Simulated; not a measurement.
# RaSe in the antiNiAs structure

The computed numbers are results of PBEsol, scalar-relativistic (no spin polarisation) in a plane-wave PAW code at 600 eV, 6×6×4 k-mesh, Gaussian smearing of 0.05 eV; PAW files: the program's generated set soft_2.

Space group P6_3/mmc (No. 194). a = 4.622 Å, b = 4.622 Å, c = 8.154 Å, α = 90.00°, β = 90.00°, γ = 120.00°
```csv
atom,site,symmetry,x,y,z
Ra,2c,-6m2,0.3333,0.6667,0.2500
Se,2a,-3m.,0.0000,0.0000,0.0000
```

This is a trial structure: the heavier alkaline earths' oxides and chalcogenides take the rock-salt structure.

Q: Which orbitals make up the states within about 0.6 eV of the valence edge?

A: Se 4p 97 % (shares among the projected shells); the gap is 1.66 eV. The projected shells catch only 19 % of the states at the conduction edge, which lie mostly on empty orbitals that aren't projected.

Density of states (tetrahedra, averaged over 0.3 eV; states/eV per cell of 4 atoms; energy in eV from the Fermi level):

| E (eV) | DOS |
| --- | --- |
| -3.70 | 0.0 |
| -3.40 | 0.3 |
| -3.10 | 2.3 |
| -2.80 | 4.1 |
| -2.50 | 4.9 |
| -2.20 | 6.2 |
| -1.90 | 8.4 |
| -1.60 | 10.1 |
| -1.30 | 3.1 |
| -1.00 | 0.5 |
| -0.70 | 0.0 |
| -0.40 | 0.0 |
| -0.10 | 0.0 |
| 0.20 | 0.0 |
| 0.50 | 0.0 |
| 0.80 | 0.0 |
| 1.10 | 0.5 |
| 1.40 | 2.3 |
| 1.70 | 2.3 |
| 2.00 | 2.4 |
| 2.30 | 2.7 |
| 2.60 | 2.3 |
| 2.90 | 2.8 |
| 3.20 | 2.5 |
| 3.50 | 4.0 |
| 3.80 | 5.5 |
| 4.10 | 5.1 |
| 4.40 | 4.5 |
| 4.70 | 5.6 |
| 5.00 | 6.7 |
| 5.30 | 6.3 |
| 5.60 | 4.1 |
| 5.90 | 5.4 |

Formal charges Ra²⁺, Se²⁻ balance and leave closed shells on every ion, so a band insulator is expected, and the gap is 1.66 eV.

Semilocal functionals underestimate band gaps, commonly by a third or more. These numbers lack spin–orbit coupling.

The PBEsol single point behind this (4 atoms in its input) needed 25 s of wall time on 4 threads of Arm Neoverse V2, with a peak memory of 1.4 GiB. Command: `dft run input.yaml --threads 4 --pin off --max-ram 4096MiB --backend cpu --events-out ev --progress --plain --runs-dir out`. The host was shared with other jobs. The program was a development build.
